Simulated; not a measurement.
Starting cell, PbS (rock salt):

```yaml
crystal:
  lattice:
    - [0.00000, 6.00918, 6.00918]
    - [3.00459, 3.00459, 6.00918]
    - [3.00459, 3.00459, 0.00000]
  atoms:
    - { symbol: Pb, position: [0.00000, 0.00000, 0.00000] }
    - { symbol: Pb, position: [0.50000, 0.00000, 0.00000] }
    - { symbol: S, position: [0.00000, 0.50000, 0.50000] }
    - { symbol: S, position: [0.50000, 0.50000, 0.50000] }
```

A phonon eigenvector at X = (0.5, 0.5, 0.0) is frozen into this cell: atom i moves by Q times the vector below, so Q is the largest atomic displacement, in Å. The cell is held. It is one choice among 2 degenerate patterns. (q is in reciprocal vectors of the primitive cell; the cell shown is doubled to hold the pattern.)

| atom | x | y | z |
|---|---|---|---|
| Pb1 | 0.000 | -0.014 | 0.000 |
| Pb2 | 0.000 | 0.014 | 0.000 |
| S3 | 0.000 | 1.000 | 0.000 |
| S4 | 0.000 | -1.000 | 0.000 |

Method: PBE (plane waves to 420 eV, PAW, scalar-relativistic). k mesh 10×10×10 (Γ-centred), Fermi-Dirac smearing 0.05 eV. E stands for the smeared free energy. PbS was relaxed with its symmetry unable to fall. Spin-orbit coupling is left out, though Pb is heavy. The relaxation of PbS began in P3_121 and ended in this group. The zero of ΔE is the undisplaced structure.

| Q (Å) | ΔE (meV/cell) |
|---|---|
| -0.1000 | 8.8 |
| -0.0833 | 6.0 |
| -0.0667 | withheld |
| -0.0500 | 2.1 |
| -0.0333 | 0.9 |
| -0.0167 | 0.2 |
| 0.0000 | 0.0 |
| 0.0167 | 0.2 |
| 0.0333 | 0.9 |
| 0.0500 | 2.1 |
| 0.0667 | withheld |
| 0.0833 | 6.0 |
| 0.1000 | 8.8 |

Q: Fit an even polynomial form (powers 2, 4) to the given rows and predict ΔE at Q = -0.0667.

A: Least squares on the 11 given rows: ΔE = (824.3)·Q² + (5621)·Q⁴, in meV/cell with Q in Å; root-mean-square residual 0.02 meV/cell. At -0.0667 the fit gives 3.8 meV/cell; the calculation gives 3.8 meV/cell, the same to the digits shown. The quadratic term alone would give 3.7 meV/cell.

(A displaced cell: forces are minus the slopes of the energy, force constants its curvatures, and phonons follow from these.)
